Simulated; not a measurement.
Ca3PN (anti-perovskite)

```xyz
5
Lattice="4.6993 0.0000 0.0000 0.0000 4.6993 0.0000 0.0000 0.0000 4.6993" Properties=species:S:1:pos:R:3 pbc="T T T"
Ca     2.3496     0.0000     2.3496
Ca     0.0000     2.3496     2.3496
Ca     2.3496     2.3496     0.0000
P      0.0000     0.0000     0.0000
N      2.3496     2.3496     2.3496
```

The slice is a {110} plane (indices of the conventional cell) through the point (0.000, 0.500, 0.500) (fractional), spanned by u = [100] and v = [011] in vectors of this cell: u (4.70 Å) and v (6.65 Å, at 90° to u). It covers one period; positions are fractions (u, v).

Computed with r2SCAN (plane waves to 500 eV, PAW, scalar-relativistic). k mesh 7×7×7. Inside the PAW spheres the values are not all-electron values, and peaks at nuclei hang on which shells count as valence. Ca3PN was relaxed with its symmetry unable to fall.

Q: What is the valence density on the shortest Ca–N line in this plane (2.35 Å), at its midpoint?

A: 0.33 e/Å³.

Q: What is the ELF at the midpoint of the shortest Ca–N line in this plane (2.35 Å)?

A: 0.1.

Q: Sketch the valence electron density on this plane as a map.

A: 
```
|@@%*==*%%%%*==*%@|
|%%*=-=+*##*+=-=*%|
|*+=-:-=++++=-:-=+|
|--:.::--==--::.:-|
|::....::::::....:|
|::::..........:::|
|---::........::--|
|===-::..  ..::-==|
|+++=-:..  ..:-=++|
|++++=-:.  .:-=+++|
|-=++=-:....:-=++=|
| -++=-:....:-=++-|
|-=++=-:....:-=++=|
|++++=-:.  .:-=+++|
|+++=-:..  ..:-=++|
|===-::..  ..::-==|
|---::........::--|
|::::..........:::|
|::....::::::....:|
|--:.::--==--::.:-|
|*+=-:-=++++=-:-=+|
|%%*=-=+*##*+=-=*%|
|@@%*==*%%%%*==*%@|
|@@%*=+*%%%%*+=*%@|
```
Scale: ten equal steps from -1.58 (start of ' ') to 0.83 (end of '@'), in the order ' .:-=+*#%@'. Values: log₁₀ of the valence density in e/Å³. The map has 17 points along u (one character each, u = 0 at the left) and 24 along v (v = 0 in the bottom row). The scale is logarithmic, as a density can span decades between atoms and voids.
